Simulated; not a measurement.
Relaxed-ion elastic tensor of SiRu (CsCl type, space group No. 221) in GPa (Voigt order), LDA (plane waves, PAW); density 8.86 g/cm³, 12.11 Å³ per atom.

```
 559   153   153   0.0   0.0   0.0
 153   559   153   0.0   0.0   0.0
 153   153   559   0.0   0.0   0.0
 0.0   0.0   0.0  88.0   0.0   0.0
 0.0   0.0   0.0   0.0  88.0   0.0
 0.0   0.0   0.0   0.0   0.0  88.0
```

Task: Is the crystal mechanically stable?

Result: Yes: the smallest eigenvalue of C is 88.0 GPa.

Task: Work out the Voigt, Reuss and Hill averages.

Result: K_V = 288, K_R = 288, K_H = 288; G_V = 134, G_R = 114, G_H = 124 GPa.

Task: Give Young's modulus, Poisson's ratio, Pugh's ratio and the universal anisotropy index.

Result: E = 9KG/(3K + G) = 325 GPa; ν = 0.31; K/G = 2.33 (ductile by the Pugh limit of 1.75); A_U = 5G_V/G_R + K_V/K_R − 6 = 0.89.

Task: Estimate the sound speeds and the Debye temperature.

Result: v_l = √((K + 4G/3)/ρ) = 7160 m/s, v_t = √(G/ρ) = 3740 m/s, mean 4190 m/s; Θ = (h/k)(3n/4πV)^(1/3) v_m = 543 K.

Task: Give the Zener ratio and Young's modulus along [100], [110] and [111].

Result: A = 2C44/(C11 − C12) = 0.43; 1/E = S11 − 2(S11 − S12 − S44/2)Γ with Γ = 0, 1/4, 1/3 gives 494, 275, 240 GPa.

Task: Solve the Christoffel equation for the three sound speeds along [100], [110], [111].

Result: Eigenvalues of C_ijkl n_j n_l equal ρv². In km/s, slowest first: [100] 3.15, 3.15, 7.95; [110] 3.15, 4.79, 7.08; [111] 4.31, 4.31, 6.77.

Space group Pm-3m (CsCl type). The workflow started from a Materials Project entry (that database holds measured and hypothetical structures alike); the Crystallography Open Database copy checked does not list it. Whether it is the stable phase at ambient conditions was not checked. The LDA relaxation kept the symmetry of its start; of distortions, only those at the zone centre were tested. The run is not spin-polarised. As this level gives no gap, shear constants depend on the k-mesh and smearing (Fermi–Dirac, 0.1 eV here).

Potentials: the earlier of the program's two PAW sets. The files were generated under PBE; for other functionals the program regenerates the frozen cores, and for LDA and PBEsol the local potential too.
